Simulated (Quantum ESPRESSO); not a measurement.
## Ti4O6NF (one run as intended and one with a planted mistake)

A calculation, not a measurement. The program is pw.x of Quantum ESPRESSO 7.5 (plane-wave density functional theory). The cell is made up: 12 atoms on a fluorite lattice, with randomly drawn elements, strain and displacements, not relaxed. PseudoDojo standard norm-conserving files (v0.5 for PBE, v0.4.1 for LDA and PBEsol) set the functional; there is no spin polarisation, spin-orbit coupling or dispersion term, and the masses in the input are unused placeholders.

Intended input:

```
&control calculation='scf', pseudo_dir='./dojo.nc.sr.pbe.v0_5.standard.upf', outdir='./o', disk_io='low', tprnfor=.true., tstress=.true. /
&system ibrav=0, nat=12, ntyp=4, nbnd=54, ecutwfc=84.00895049, nosym=.true., tot_charge=0,
 occupations='smearing', smearing='fd', degauss=0.0018374661
/
&electrons conv_thr=7.350e-09, electron_maxstep=60, /
ATOMIC_SPECIES
F 1.0 F.upf
N 1.0 N.upf
O 1.0 O.upf
Ti 1.0 Ti.upf
CELL_PARAMETERS angstrom
4.8871 0.0318 0.0433
0.0318 4.8781 0.0025
0.0433 0.0025 4.9281
ATOMIC_POSITIONS angstrom
Ti 0.005 0.0124 -0.003
Ti 0.0611 2.3978 2.4322
Ti 2.5431 0.0966 2.4687
Ti 2.4815 2.432 -0.0518
O 1.2573 1.2618 1.2679
N 1.2721 1.2263 3.721
F 1.2093 3.7063 1.2254
O 1.225 3.6711 3.7162
O 3.6925 1.2502 1.2438
O 3.7697 1.2895 3.7523
O 3.7413 3.69 1.2789
O 3.6447 3.7079 3.719
K_POINTS automatic
5 5 5 1 1 1
```

The log is shortened where brackets say so; the opening notice, blank lines, dates and the lines on written files are dropped, and the path of the files is cut. It prints rydbergs, bohrs and kilobars, and counts compression as positive stress. Where no state is partly filled, the Fermi energy that it prints is only some level between the filled and the empty states on the mesh, and need not lie in the true gap.

Log of the intended run:

```
     Program PWSCF v.7.5
     Parallel version (MPI & OpenMP), running on       4 processor cores
     Number of MPI processes:                 4
     Threads/MPI process:                     1
     [start-up lines left out]
     bravais-lattice index     =            0
     lattice parameter (alat)  =       9.2358  a.u.
     unit-cell volume          =     792.7308 (a.u.)^3
     number of atoms/cell      =           12
     number of atomic types    =            4
     number of electrons       =        96.00
     number of Kohn-Sham states=           54
     kinetic-energy cutoff     =      84.0090  Ry
     charge density cutoff     =     336.0358  Ry
     scf convergence threshold =      7.3E-09
     mixing beta               =       0.7000
     number of iterations used =            8  plain     mixing
     Exchange-correlation= PBE
                           (   1   4   3   4   0   0   0)
     [axes and pseudopotential details left out]
   Cartesian axes
     site n.     atom                  positions (alat units)
         1        Ti     tau(   1) = (   0.0010230   0.0025371  -0.0006138  )
         2        Ti     tau(   2) = (   0.0125015   0.4906090   0.4976475  )
         3        Ti     tau(   3) = (   0.5203385   0.0197651   0.5051157  )
         4        Ti     tau(   4) = (   0.5077347   0.4976066  -0.0105987  )
         5        O      tau(   5) = (   0.2572536   0.2581743   0.2594224  )
         6        N      tau(   6) = (   0.2602818   0.2509107   0.7613462  )
         7        F      tau(   7) = (   0.2474324   0.7583385   0.2507266  )
         8        O      tau(   8) = (   0.2506448   0.7511363   0.7603641  )
         9        O      tau(   9) = (   0.7555149   0.2558009   0.2544914  )
        10        O      tau(  10) = (   0.7713106   0.2638420   0.7677505  )
        11        O      tau(  11) = (   0.7654998   0.7550034   0.2616731  )
        12        O      tau(  12) = (   0.7457346   0.7586659   0.7609370  )
     number of k points=    63  Fermi-Dirac smearing, width (Ry)=  0.0018
                       cart. coord. in units 2pi/alat
        k(    1) = (   0.0984880   0.0994982   0.0982582), wk =   0.0320000
        k(    2) = (   0.0967311   0.0994080   0.2966217), wk =   0.0320000
     [further k points left out]
     Dense  grid:    82443 G-vectors     FFT dimensions: (  54,  54,  60)
     Estimated max dynamical RAM per process >     265.66 MB
     Estimated total dynamical RAM >    1002.27 MB
     Initial potential from superposition of free atoms
     starting charge      95.9936, renormalised to      96.0000
     Starting wfcs are   72 randomized atomic wfcs
     total cpu time spent up to now is        4.0 secs
     per-process dynamical memory:   213.4 Mb
     Self-consistent Calculation
     iteration #  1     ecut=    84.01 Ry     beta= 0.70
     Davidson diagonalization with overlap
     ethr =  1.00E-02,  avg # of iterations =  2.0
     total cpu time spent up to now is       10.1 secs
     total energy              =    -740.78496456 Ry
     estimated scf accuracy    <       6.44509591 Ry
     iteration #  2     ecut=    84.01 Ry     beta= 0.70
     Davidson diagonalization with overlap
     ethr =  6.71E-03,  avg # of iterations =  8.8
     total cpu time spent up to now is       23.4 secs
     total energy              =    -732.13976490 Ry
     estimated scf accuracy    <      96.66065089 Ry
     [iterations 3 to 21 left out]
     iteration # 22     ecut=    84.01 Ry     beta= 0.70
     Davidson diagonalization with overlap
     ethr =  5.06E-11,  avg # of iterations =  4.6
     total cpu time spent up to now is      187.1 secs
     total energy              =    -744.42792806 Ry
     estimated scf accuracy    <       0.00000003 Ry
     iteration # 23     ecut=    84.01 Ry     beta= 0.70
     Davidson diagonalization with overlap
     ethr =  3.55E-11,  avg # of iterations =  5.3
     total cpu time spent up to now is      194.1 secs
     End of self-consistent calculation
     [lines on levels left out]
     the Fermi energy is    12.1150 ev
!    total energy              =    -744.42792806 Ry
     estimated scf accuracy    <          4.2E-09 Ry
     smearing contrib. (-TS)   =      -0.00000000 Ry
     internal energy E=F+TS    =    -744.42792806 Ry
     The total energy is F=E-TS. E is the sum of the following terms:
     one-electron contribution =    -196.35662816 Ry
     hartree contribution      =     150.79253902 Ry
     xc contribution           =    -136.94075457 Ry
     ewald contribution        =    -561.92308435 Ry
     convergence has been achieved in  23 iterations
     Forces acting on atoms (cartesian axes, Ry/au):
     atom    1 type  4   force =    -0.01449253    0.04989417   -0.08279223
     atom    2 type  4   force =    -0.00883928   -0.04754429    0.07931150
     atom    3 type  4   force =     0.01395796    0.04972698    0.07733718
     atom    4 type  4   force =     0.00376449   -0.04560752   -0.08257189
     atom    5 type  3   force =    -0.00918439    0.00218838   -0.00355825
     atom    6 type  2   force =     0.03103849    0.00217548    0.00652018
     atom    7 type  1   force =     0.03534811    0.00039110    0.00964553
     atom    8 type  3   force =    -0.01153874   -0.01142864   -0.00620205
     atom    9 type  3   force =    -0.00816795   -0.00181880    0.01627956
     atom   10 type  3   force =    -0.01496189   -0.00940352   -0.02461166
     atom   11 type  3   force =    -0.01512761   -0.00209501   -0.00220709
     atom   12 type  3   force =    -0.00179667    0.01352167    0.01284922
     Total force =     0.200857     Total SCF correction =     0.000213
     Computing stress (Cartesian axis) and pressure
          total   stress  (Ry/bohr**3)                   (kbar)     P=      -51.94
  -0.00027609  -0.00005381  -0.00005249          -40.61       -7.92       -7.72
  -0.00005381  -0.00023909  -0.00006357           -7.92      -35.17       -9.35
  -0.00005249  -0.00006357  -0.00054412           -7.72       -9.35      -80.04
     init_run     :      3.81s CPU      3.95s WALL (       1 calls)
     electrons    :    189.50s CPU    190.12s WALL (       1 calls)
     forces       :      1.36s CPU      1.36s WALL (       1 calls)
     stress       :      4.58s CPU      4.59s WALL (       1 calls)
     [timing details left out]
     PWSCF        :   3m19.38s CPU   3m20.18s WALL
     JOB DONE.
```

A second run has one planted mistake: the plane-wave cutoff is too low. The input lines that differ, file-writing options aside:

```
- &system ibrav=0, nat=12, ntyp=4, nbnd=54, ecutwfc=84.00895049, nosym=.true., tot_charge=0,
+ &system ibrav=0, nat=12, ntyp=4, nbnd=54, ecutwfc=62.17985312, nosym=.true., tot_charge=0,
```

Its log:

```
     Program PWSCF v.7.5
     Parallel version (MPI & OpenMP), running on       4 processor cores
     Number of MPI processes:                 4
     Threads/MPI process:                     1
     [start-up lines left out]
     bravais-lattice index     =            0
     lattice parameter (alat)  =       9.2358  a.u.
     unit-cell volume          =     792.7308 (a.u.)^3
     number of atoms/cell      =           12
     number of atomic types    =            4
     number of electrons       =        96.00
     number of Kohn-Sham states=           54
     kinetic-energy cutoff     =      62.1799  Ry
     charge density cutoff     =     248.7194  Ry
     scf convergence threshold =      7.3E-09
     mixing beta               =       0.7000
     number of iterations used =            8  plain     mixing
     Exchange-correlation= PBE
                           (   1   4   3   4   0   0   0)
     [axes and pseudopotential details left out]
   Cartesian axes
     site n.     atom                  positions (alat units)
         1        Ti     tau(   1) = (   0.0010230   0.0025371  -0.0006138  )
         2        Ti     tau(   2) = (   0.0125015   0.4906090   0.4976475  )
         3        Ti     tau(   3) = (   0.5203385   0.0197651   0.5051157  )
         4        Ti     tau(   4) = (   0.5077347   0.4976066  -0.0105987  )
         5        O      tau(   5) = (   0.2572536   0.2581743   0.2594224  )
         6        N      tau(   6) = (   0.2602818   0.2509107   0.7613462  )
         7        F      tau(   7) = (   0.2474324   0.7583385   0.2507266  )
         8        O      tau(   8) = (   0.2506448   0.7511363   0.7603641  )
         9        O      tau(   9) = (   0.7555149   0.2558009   0.2544914  )
        10        O      tau(  10) = (   0.7713106   0.2638420   0.7677505  )
        11        O      tau(  11) = (   0.7654998   0.7550034   0.2616731  )
        12        O      tau(  12) = (   0.7457346   0.7586659   0.7609370  )
     number of k points=    63  Fermi-Dirac smearing, width (Ry)=  0.0018
                       cart. coord. in units 2pi/alat
        k(    1) = (   0.0984880   0.0994982   0.0982582), wk =   0.0320000
        k(    2) = (   0.0967311   0.0994080   0.2966217), wk =   0.0320000
     [further k points left out]
     Dense  grid:    52479 G-vectors     FFT dimensions: (  48,  48,  48)
     Estimated max dynamical RAM per process >     170.67 MB
     Estimated total dynamical RAM >     644.23 MB
     Check: negative core charge=   -0.000026
     Initial potential from superposition of free atoms
     starting charge      95.9936, renormalised to      96.0000
     Starting wfcs are   72 randomized atomic wfcs
     total cpu time spent up to now is        3.1 secs
     per-process dynamical memory:   143.1 Mb
     Self-consistent Calculation
     iteration #  1     ecut=    62.18 Ry     beta= 0.70
     Davidson diagonalization with overlap
     ethr =  1.00E-02,  avg # of iterations =  2.0
     total cpu time spent up to now is        7.2 secs
     total energy              =    -740.75206551 Ry
     estimated scf accuracy    <       6.40458347 Ry
     iteration #  2     ecut=    62.18 Ry     beta= 0.70
     Davidson diagonalization with overlap
     ethr =  6.67E-03,  avg # of iterations =  9.0
     total cpu time spent up to now is       16.2 secs
     total energy              =    -732.08896720 Ry
     estimated scf accuracy    <      96.04447217 Ry
     [iterations 3 to 22 left out]
     iteration # 23     ecut=    62.18 Ry     beta= 0.70
     Davidson diagonalization with overlap
     ethr =  6.53E-11,  avg # of iterations =  4.5
     total cpu time spent up to now is      130.9 secs
     total energy              =    -744.36610667 Ry
     estimated scf accuracy    <       0.00000001 Ry
     iteration # 24     ecut=    62.18 Ry     beta= 0.70
     Davidson diagonalization with overlap
     ethr =  1.51E-11,  avg # of iterations =  5.5
     total cpu time spent up to now is      136.8 secs
     End of self-consistent calculation
     [lines on levels left out]
     the Fermi energy is    12.1312 ev
!    total energy              =    -744.36610667 Ry
     estimated scf accuracy    <          3.9E-09 Ry
     smearing contrib. (-TS)   =      -0.00000000 Ry
     internal energy E=F+TS    =    -744.36610667 Ry
     The total energy is F=E-TS. E is the sum of the following terms:
     one-electron contribution =    -196.20153472 Ry
     hartree contribution      =     150.66538572 Ry
     xc contribution           =    -136.90687330 Ry
     ewald contribution        =    -561.92308436 Ry
     convergence has been achieved in  24 iterations
     Forces acting on atoms (cartesian axes, Ry/au):
     atom    1 type  4   force =    -0.01433201    0.04982263   -0.08287738
     atom    2 type  4   force =    -0.00862637   -0.04790815    0.07908287
     atom    3 type  4   force =     0.01359645    0.04925452    0.07718306
     atom    4 type  4   force =     0.00453936   -0.04551467   -0.08273614
     atom    5 type  3   force =    -0.00970044    0.00260587   -0.00316122
     atom    6 type  2   force =     0.03111113    0.00216139    0.00659259
     atom    7 type  1   force =     0.03577110    0.00053695    0.00961607
     atom    8 type  3   force =    -0.01137643   -0.01067680   -0.00637624
     atom    9 type  3   force =    -0.00833307   -0.00232192    0.01645870
     atom   10 type  3   force =    -0.01516751   -0.00880924   -0.02408431
     atom   11 type  3   force =    -0.01559798   -0.00230490   -0.00246482
     atom   12 type  3   force =    -0.00188424    0.01315433    0.01276683
     Total force =     0.200740     Total SCF correction =     0.000116
     Computing stress (Cartesian axis) and pressure
          total   stress  (Ry/bohr**3)                   (kbar)     P=     -148.85
  -0.00093363  -0.00004903  -0.00004674         -137.34       -7.21       -6.88
  -0.00004903  -0.00089719  -0.00005928           -7.21     -131.98       -8.72
  -0.00004674  -0.00005928  -0.00120466           -6.88       -8.72     -177.21
     init_run     :      2.98s CPU      3.05s WALL (       1 calls)
     electrons    :    133.38s CPU    133.71s WALL (       1 calls)
     forces       :      0.86s CPU      0.87s WALL (       1 calls)
     stress       :      2.85s CPU      2.85s WALL (       1 calls)
     [timing details left out]
     PWSCF        :   2m20.16s CPU   2m20.59s WALL
     JOB DONE.
```

|  | intended run | run with the mistake |
| --- | --- | --- |
| free energy (eV) | -10128.458 | -10127.617 |
| smearing term -TS (eV) | 0.0000 | 0.0000 |
| pressure (GPa) | -5.19 | -14.88 |
| largest force component (eV/Å) | 2.129 | 2.131 |
| largest change of a force component (eV/Å) |  | 0.020 |
| iterations | 23 | 24 |

For scale, a rerun of the intended cell at 1437 eV and a 7 x 7 x 7 mesh moved values by no more than 0.002 eV in energy, 0.05 GPa in stress and 0.005 eV/Å in force.